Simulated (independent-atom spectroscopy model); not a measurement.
## X-ray reflectivity of CdTe / V / Al₂O₃ / InSb / Si

Calculated: specular X-ray reflectivity by Parratt recursion with Névot-Croce roughness and Henke factors; no beam divergence or background; θ is the grazing angle of incidence, not 2θ. Photon energy 8047.8 eV; layers from the top.

```csv
layer,density (g/cm³),thickness (nm),roughness of its top (nm)
CdTe,5.03,9.2,0.77
V,5.37,3.38,0.78
Al₂O₃,3.77,45.7,0.92
InSb,5.01,4.19,0.77
Si,2.33,substrate,0.26
```

(θ (°), log₁₀ R): (0.070, -0.02), (0.090, -0.03), (0.110, -0.04), (0.130, -0.05), (0.150, -0.06), (0.170, -0.07), (0.190, -0.08), (0.210, -0.10), (0.230, -0.12), (0.250, -0.15), (0.270, -0.20), (0.290, -0.50), (0.310, -0.63), (0.330, -0.58), (0.350, -1.11), (0.370, -0.99), (0.390, -1.32), (0.410, -1.86), (0.430, -1.48), (0.450, -2.70), (0.470, -1.82), (0.490, -1.83), (0.510, -2.75), (0.530, -1.81), (0.550, -1.85), (0.570, -2.57), (0.590, -2.03), (0.610, -1.95), (0.630, -2.57), (0.650, -2.54), (0.670, -2.25), (0.690, -2.70), (0.710, -3.50), (0.730, -2.75), (0.750, -3.06), (0.770, -4.54), (0.790, -3.07), (0.810, -3.23), (0.830, -4.17), (0.850, -3.09), (0.870, -3.04), (0.890, -3.65), (0.910, -3.29), (0.930, -3.04), (0.950, -3.38), (0.970, -3.74), (0.990, -3.28), (1.010, -3.39), (1.030, -4.22), (1.050, -3.76), (1.070, -3.59), (1.090, -4.29), (1.110, -4.41), (1.130, -3.82), (1.150, -4.21), (1.170, -5.05), (1.190, -3.93), (1.210, -4.01), (1.230, -5.71), (1.250, -4.18)

The reflectivity stays below one half from 0.29° on. Away from its ends the grid shows 16 minima deeper than 0.02 in log₁₀ R, and log₁₀ R is -4.2 at 1.25°. Above the critical angle this step would barely resolve the fastest fringes.
